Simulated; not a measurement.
# Computed properties of TiNi

TiNi:
Space group Cmcm (No. 63); a = 2.881 Å, b = 9.292 Å, c = 3.970 Å, α = β = γ = 90.00°

```
atom  site  symmetry       x       y       z
----  ----  --------  ------  ------  ------
Ti      4c       m2m  0.0000  0.1431  0.7500
Ni      4c       m2m  0.0000  0.5849  0.2500
```
(The calculation used a cell of 4 atoms; values per cell refer to that cell.)

Space group Cmcm (No. 63); conventional cell a = 2.881 Å, b = 9.292 Å, c = 3.970 Å, α = β = γ = 90.00°.

Method: PBEsol (plane waves, PAW). The cell and atoms are relaxed at this level. Other levels are named where they apply.

**Cell and energy**

```yaml
volume_per_atom: 13.28 Å³
density: 6.66 g/cm³
Formation energy from the elements (no fitted shifts): -0.41 eV/atom
```

**Electronic structure**

```yaml
electronic_character: metallic (no gap)
Density of states at the Fermi level: 0.43 states/eV per atom (mean over ±0.08 eV)
```

**Magnetism**

```yaml
magnetic_order: non-magnetic (starting moments vanished)
```

The start of the workflow was typed in or built on a structure type; neither database checked (COD, Materials Project) lists it. COD files the formula under space group No. 11, 147. Whether it is the stable phase at ambient conditions was not checked. Symmetry was held in the PBEsol relaxation; its stability against distortions is not shown here. The workflow began spin-polarised and lost its moments. Axis ratios of metals converge slowly with the k-mesh, so a and c are less sure than the volume. The references are the lowest solids computed at this level, not always the standard phases.

Potentials: the later of the program's two PAW sets.
